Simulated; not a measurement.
ZnPbO3 in space group R3c (No. 161; Zn on 6a, Pb on 6a, O on 18b) at seven volumes, the unnamed program at the PBEsol level (PAW), shape and atoms relaxed at each. One row is withheld.

| V (Å³/atom) | P (GPa) |
|---|---|
| 11.116 | 15.44 |
| 11.483 | 9.59 |
| 11.849 | 4.47 |
| 12.215 | -0.01 |
| 12.582 | -3.85 |
| 12.948 | -7.11 |
| 13.315 | ? |

**Question.** Fit the shown pressures and predict the withheld one.

**Answer.** P = (3/2)B₀(x^(7/2) − x^(5/2))[1 + (3/4)(B′ − 4)(x − 1)] with x = (V₀/V)^(2/3). Least squares on the six rows gives V₀ = 12.217 Å³/atom, B₀ = 137 GPa, B′ = 3.75. At V = 13.315, x = 0.9442 and P = -10.03 GPa. The run itself gave -9.81 GPa.

The first step of the workflow began from a Materials Project structure, measured or hypothetical; the Crystallography Open Database copy checked does not list it. With Zn and Pb taken as one species the cell has the higher symmetry R-3c, so it may be an ordered model of a mixed-site phase. Its standing as an ambient phase is unchecked. Symmetry was held in the PBEsol relaxation; of distortions, only those at the zone centre were tested. Scalar-relativistic: spin–orbit coupling is off unless named, which matters more the heavier the elements.

Potentials: the later of the program's two PAW sets.
